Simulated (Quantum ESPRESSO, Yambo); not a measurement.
A free-standing MoSe2/WSe2 heterobilayer (symmetry P3m1, slab cell 29.2 Å high). The two layers were stacked on one mean lattice constant, in the stacking of the first one's bulk, and relaxed with PBE+D3(BJ) in a cell 29.2 Å high, with the Coulomb interaction truncated along z. Chain: PBE (stringent potentials; Quantum ESPRESSO, PseudoDojo norm-conserving, 104 Ry, no spin-orbit coupling); G0W0 in Yambo (6×6×1 Γ-centred k mesh, bands 39 to 226 and a 6 Ry block in the screening, 226 bands in G with the Bruneval-Gonze terminator, plasmon pole fitted at 27.2 eV, slab-truncated Coulomb interaction, stochastic integration of W near q = 0); BSE (12×12×1 mesh, 9 valence and 8 conduction bands, static screening with 113 bands and a 3 Ry block, scissor 0.47 eV, Tamm-Dancoff, stochastic integration of W near q = 0).

- PBE gap (dense path) = 1.17 eV
- PBE gap Γ → (0.167, 0.167) on the GW mesh = 1.17 eV
- PBE smallest direct gap on the GW mesh, at K = 1.37 eV
- G0W0 direct gap at that point = 1.83 eV
- G0W0 correction to the gap Γ → (0.167, 0.167) = 0.35 eV
- lowest exciton = no binding energy given (see below)

Rough cost of the Yambo steps against G0W0 for 8 states: BSE within a factor of two.

Convergence of the G0W0 settings was not tested. The BSE states are vertical excitations (zero momentum); the indirect quasiparticle gap, about 1.52 eV, is smaller than the direct one (1.83 eV on the GW mesh). The lowest state covers only about 2 of the 144 k points, and no second mesh confirms it, so this run can't vouch for its energy or binding.

Spin-orbit coupling is left out, which matters for elements this heavy: edges can move by tenths of an eV.
